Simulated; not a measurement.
Interlayer sliding in a free bilayer taken from bulk PbI₂ (CdI2 type): the upper half of the atoms below is shifted in the plane.

```yaml
crystal:
  lattice:
    - [4.55901, 0.00000, 0.00000]
    - [2.27951, 3.94822, 0.00000]
    - [0.00000, 0.00000, 25.75104]
  atoms:
    - { symbol: I, position: [0.66667, 0.66667, 0.29051] }
    - { symbol: Pb, position: [0.00000, 0.00000, 0.36426] }
    - { symbol: I, position: [0.33333, 0.33333, 0.43777] }
    - { symbol: I, position: [0.66667, 0.66667, 0.56223] }
    - { symbol: Pb, position: [0.00000, 0.00000, 0.63574] }
    - { symbol: I, position: [0.33333, 0.33333, 0.70949] }
```

In-plane vectors a = (4.559, 0.000) Å, b = (2.280, 3.948) Å, area 18.00 Å². The shift is s times the vector a (length 4.559 Å), so s = 1 restores the start. Atoms relax along the normal only. γ = [E(shift) − E(0)] / area.

All values below come from PBE-D3(BJ) (plane waves to 420 eV, PAW, scalar-relativistic). k mesh 8×8×1 (Γ-centred), Fermi-Dirac smearing 0.05 eV. E is the zero-smearing estimate. PbI2 was relaxed with its symmetry unable to fall. Spin-orbit coupling is left out, though I and Pb are heavy. The zero of γ is zero shift.

```csv
s,γ (mJ/m²)
0.000,0.0
0.083,6.8
0.167,21.6
0.250,35.5
0.333,45.8
0.417,51.8
0.500,53.6
0.583,51.8
0.667,45.8
0.750,35.5
0.833,21.6
0.917,6.8
```

**Question.** Does γ have a local minimum between the ends of the line, and at which s?

**Answer.** No computed point is one.

**Question.** By a periodic cubic spline through the points, what shear stress does the steepest rise of γ from s = 0 correspond to?

**Answer.** 0.41 GPa. A slope of 1 mJ/m² per Å is 0.01 GPa.

(The slope of γ gives the shear force per area between the displaced halves; near zero shift its curvature is an elastic stiffness.)
